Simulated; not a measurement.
MgSe (rock salt)

```yaml
crystal:
  lattice:
    - [0.00000, 5.47223, 5.47223]
    - [2.73611, 0.00000, 2.73611]
    - [2.73611, 2.73611, 0.00000]
  atoms:
    - { symbol: Se, position: [0.00000, 0.00000, 0.00000] }
    - { symbol: Se, position: [0.50000, 0.00000, 0.00000] }
    - { symbol: Mg, position: [0.25000, 0.50000, 0.50000] }
    - { symbol: Mg, position: [0.75000, 0.50000, 0.50000] }
```

A phonon eigenvector at L = (0.5, 0.0, 0.0) is frozen into this cell: atom i moves by Q times the vector below, so Q is the largest atomic displacement, in Å. The cell is held. It is one choice among 2 degenerate patterns. (q is in reciprocal vectors of the primitive cell; the cell shown is doubled to hold the pattern.)

| atom | x | y | z |
|---|---|---|---|
| Se1 | 0.285 | -0.520 | 0.805 |
| Se2 | -0.285 | 0.520 | -0.805 |

Atoms not listed stay in place.

Level of theory: r2SCAN (plane waves to 500 eV, PAW, scalar-relativistic). k mesh 5×10×10 (Γ-centred), Fermi-Dirac smearing 0.05 eV. Energies are smeared free energies. MgSe was relaxed with its symmetry unable to fall. ΔE is measured from the undisplaced structure.

| Q (Å) | ΔE (eV/cell) |
|---|---|
| -0.180 | 0.1021 |
| -0.120 | 0.0445 |
| -0.060 | 0.0110 |
| 0.000 | 0.0000 |
| 0.060 | 0.0110 |
| 0.120 | 0.0445 |
| 0.180 | 0.1021 |

### Question
Which DFPT wavenumber at L = (0.5, 0.0, 0.0) belongs to this mode?
A. 179 cm⁻¹
B. 102 cm⁻¹
C. 333 cm⁻¹

### Answer
B, 102 cm⁻¹. The curvature of the scan gives 102 cm⁻¹

(For displaced atoms, the force is minus the slope of the energy, and its curvature is a force constant, which sets phonon frequencies.)
